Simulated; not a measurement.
An input:

Input:
```yaml
crystal:
  lattice:
    - [1.748000114, 1.0092083364, 5.8286950568]
    - [-1.748000114, 1.0092083364, 5.8286950568]
    - [0.0, -2.0184166728, 5.8286950568]
  atoms:
    - { symbol: Lu, position: [0.2413547973, 0.2413547973, 0.2413547973] }
    - { symbol: Lu, position: [0.7586452027, 0.7586452027, 0.7586452027] }
    - { symbol: C, position: [0.5, 0.5, 0.5] }
kpoints:
  mp_grid: { grid: [14, 14, 14] }
hamiltonian:
  xc: r2scan
  pseudopotentials: { kind: paw }
scf:
  occupations: { method: gaussian, width: 0.05 }
relax:
  f_tol: 0.01
  max_steps: 60
  cell: { stress_tol: 0.008 }
output: { eigenvalues: true }
```

Task: How many symmetry operations and irreducible k-points will the run report?

Result: 12 operations, 288 of 2744 k-points.

Task: With a cutoff of 500 eV, how many plane waves at Γ?

Result: 1545.

It took around 7 core-minutes (rough) on shared server cores.

Space group R-3m. The workflow started from a Materials Project entry (that database holds measured and hypothetical structures alike); the Crystallography Open Database copy checked does not list it. Its standing as an ambient phase is unchecked. Symmetry was held in the r²SCAN relaxation; whether a distortion lowers the energy is not shown. Scalar-relativistic: spin–orbit coupling is off unless named, which matters more the heavier the elements.

Potentials: the later of the program's two PAW sets.

The program is a plane-wave DFT code.
